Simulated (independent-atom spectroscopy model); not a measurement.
**Simulated characterisation of Li₂BPt₃**

Density 12.93 g/cm³ (from a DFT-relaxed cell); formula mass 610 g/mol; mass fractions Li 2.3 %, B 1.8 %, Pt 96.0 %.

**X-ray optical constants.** Computed refractive index n = 1 − δ + iβ (Henke tables, independent atoms, no near-edge structure). The attenuation length counts photoabsorption alone, and no critical angle is given where β exceeds 0.3 δ.

```csv
hν (eV),δ,β,attenuation length (μm),critical angle (°)
91.84,7.129e-02,4.003e-02,0.0268,–
392.4,4.532e-03,4.878e-03,0.0515,–
1820,4.133e-04,9.405e-05,0.576,1.65
2984.3,1.988e-04,8.518e-05,0.388,–
5414.7,7.040e-05,1.202e-05,1.52,0.680
15700,8.471e-06,1.058e-06,5.94,0.236
17479.3,6.935e-06,7.170e-07,7.87,0.213
19500,5.614e-06,4.826e-07,10.5,0.192
22162.9,4.364e-06,3.040e-07,14.6,0.169
```

The total electron density is 3.13 per Å³.

**Photoelectron survey.** Peak areas are calculated for a homogeneous solid (computed cross sections, dipole angular factors, TPP-2M paths, tabulated binding energies of the elements, no chemical shifts). The TPP-2M gap parameter is set to 0, which shortens the paths if the solid is an insulator. Listed are full shells bound by more than 14 eV, with kinetic energy above 150 eV and area above 1 % of the strongest (a doublet is listed only if both partners pass the cuts on binding and kinetic energy, and then whole if its stronger partner passes 1 %); Auger lines and the 2s levels of N, O and F are left out, and shallow levels are bands in real solids.

Conditions: photon energy 1486.7 eV, 60° between source and analyser.

```
binding energy (eV)  assignment  relative intensity
               51.7    Pt 5p3/2                10.8
               65.3    Pt 5p1/2                 4.6
               71.2    Pt 4f7/2                86.1
               74.5    Pt 4f5/2                67.6
              101.7       Pt 5s                 4.8
              188.0        B 1s                 1.6
              314.6    Pt 4d5/2               100.0
              331.6    Pt 4d3/2                67.6
              519.4    Pt 4p3/2                45.0
              609.1    Pt 4p1/2                15.6
              725.4       Pt 4s                13.0
```

**X-ray fluorescence.** Calculated with the Sherman equation for a thick sample under monochromatic light: primary fluorescence only, ideal detector. Only a fixed set of main lines is modelled (Kα, Kβ; from Sc Lℓ, Lη, Lα, Lβ1-4,6,15, Lγ1-3; from Gd Mα and Mβ, which are rough), and Siegbahn partners within 80 eV are merged at their weighted mean. Lines under 1 keV or 0.3 % are left out.

Conditions: 30 keV photons, incidence 45°, take-off 45° from the surface.

```
energy (keV)  assignment  relative intensity  depth (μm)
       2.050    Pt Mα1,2                 2.5        0.54
       2.127       Pt Mβ                 1.2        0.51
       8.266       Pt Lℓ                 4.1         2.7
       9.362      Pt Lα2                11.1         3.6
       9.443      Pt Lα1               100.0         3.6
       9.975       Pt Lη                 1.9         4.1
      10.840      Pt Lβ6                 1.8         4.8
      10.854      Pt Lβ4                12.0         4.8
      11.071      Pt Lβ1                88.4         5.0
      11.235      Pt Lβ3                15.1         5.1
      11.248   Pt Lβ2,15                29.2         5.2
      12.942      Pt Lγ1                11.5         3.3
      13.273      Pt Lγ2                 2.2         3.5
      13.361      Pt Lγ3                 2.2         2.7
```

The depth is the 1/e sampling depth of each line in this geometry.

**Core-loss edges.** Calculated core-loss signals from Born partial cross sections, each subshell integrated from its own tabulated edge; fine structure, white lines and giant resonances are missing. Listed are K, p, d and f edges from 35 to 3200 eV; where a pair is split by more than 0.35 of the window only the lower edge is given, and overlap of windows is ignored.

Conditions: 300 keV beam, collection semi-angle 20 mrad, window 100 eV.

```
edge (eV)  assignment  relative intensity  cross section (b)
       52     Pt O2,3               100.0              89200
       55        Li K                46.8              62600
       71     Pt N6,7                35.0              31200
      188         B K                 4.1              11000
      315     Pt N4,5                 3.2               2870
      519       Pt N3                0.94                839
     2122       Pt M5                0.22                199
     2645       Pt M3               0.054               47.8
```
